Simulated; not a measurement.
GaNi3C:
```
CELL_PARAMETERS angstrom
      3.74649     0.00000     0.00000
      0.00000     3.74649     0.00000
      0.00000     0.00000     3.74649
ATOMIC_POSITIONS crystal
  Ga 0.00000 0.00000 0.00000
  C  0.50000 0.50000 0.50000
  Ni 0.00000 0.50000 0.50000
  Ni 0.50000 0.50000 0.00000
  Ni 0.50000 0.00000 0.50000
```

Relaxed with r²SCAN.

Map the electron localisation function on the plane through (0.000, 0.000, 0.000) spanned by u = [1, 0, 0] and v = [0, 1, 1] in lattice vectors, from r²SCAN (plane waves, PAW).

x is the fraction of u, y of v (the angle between them is 90°; rows are the nearest grid lines); atoms in the plane: Ga at (0.00, 0.00), C at (0.50, 0.50), Ni at (0.00, 0.50).
```
|@  .:----------:.  @|
|  .::----------::.  |
|...:------------:...|
|:::------::------:::|
|--------::::--------|
|-------::::::-------|
|--------------------|
|:::::--==++==--:::::|
|:::::-+**##**+-:::::|
|--:::-*######*-:::--|
|#*=::=##*++*##=::=*#|
|@@*-:=##=..=##=:-*@@|
|@@*-:=##=..=##=:-*@@|
|#*=::=##*++*##=::=*#|
|--:::-*######*-:::--|
|:::::-+**##**+-:::::|
|:::::--==++==--:::::|
|--------------------|
|-------::::::-------|
|--------::::--------|
|:::------::------:::|
|...:------------:...|
|  .::----------::.  |
|@  .:----------:.  @|
```
Scale: ten equal steps from -0.086 (start of ' ') to 0.997 (end of '@'), in the order ' .:-=+*#%@'; x runs from 0.000 to 1.00, y from 0.000 (bottom) to 1.00 (top). ELF lies between 0 and 1 by definition; the negative value, found only at the grid points next to the Ga nucleus, is a numerical artefact.

The density is the valence pseudo-density with augmentation charge, so density and ELF within about 1 Å of a nucleus are not all-electron values.

Space group Pm-3m (anti-perovskite). The cell is a constructed one: a structure type filled with these elements; the Crystallography Open Database copy checked does not list it. Its standing as an ambient phase is unchecked. The r²SCAN relaxation kept the symmetry of its start; its stability against distortions is not shown here. The workflow began spin-polarised and lost its moments.

Potentials: the earlier of the program's two PAW sets. The files were generated under PBE; for other functionals the program regenerates the frozen cores, and for LDA and PBEsol the local potential too.
